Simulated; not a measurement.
Task: NiSb (NiAs type, P6_3/mmc) is relaxed with LDA in a plane-wave PAW code. What lattice parameters of the conventional cell result?

Result: a = 3.878 Å, c = 5.032 Å.

Task: Is it a metal or does it have a gap at this level?

Result: No gap at this level.

Symmetry was held in the LDA relaxation; of distortions, only those at the zone centre were tested. The run is not spin-polarised. Spin–orbit coupling is left out wherever it is not named.

Potentials: the later of the program's two PAW sets.
